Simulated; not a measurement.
Formation energies at 0 K from plane-wave PAW PBE, against the elements in the same set-up, with no fitted corrections:

```csv
phase,ΔH_f (eV/atom)
"GePt, Pnma (Ge on 4c, Pt on 4c)",-0.469
"Ge3Pt2, Pnma (Pearson symbol oP20)",-0.414
"Ge2Pt, Pnnm (Ge on 4g, Pt on 2a)",-0.342
"GePt3, Fm-3m (Ge on 4a, Pt on 4b, Pt on 8c)",-0.087
```

### Question
Is Ge2Pt3, Pnma (Pearson symbol oP40) stable against these phases and the elements? Estimate its formation energy too.

### Answer
Its ΔH_f is -0.428 eV/atom. The lowest competing mixture is 0.80 GePt + 0.20 Pt (fractions of atoms) at -0.375 eV/atom, so it lies 53 meV/atom below it and is stable within this set. The full set behind this holds at least three quarters of the ordered compounds of these elements in the selection from the Crystallography Open Database that was checked; others could change the result.

Constructed cells (a structure type filled with these elements, in neither database checked): GePt3, Fm-3m (Ge on 4a, Pt on 4b, Pt on 8c). Standing as an ambient phase not checked: Ge2Pt3, Pnma (Pearson symbol oP40); Ge3Pt2, Pnma (Pearson symbol oP20); Ge2Pt, Pnnm (Ge on 4g, Pt on 2a). All cells were relaxed under the symmetry of their starts (and spin orders); stability against distortions was not tested throughout. Rows with no word on spin ran without spin polarisation. Scalar-relativistic: spin–orbit coupling is off unless named, which matters more the heavier the elements.

Potentials: the later of the program's two PAW sets.

Formation energies count from the lowest solids of the elements computed at the same level, not from gases.
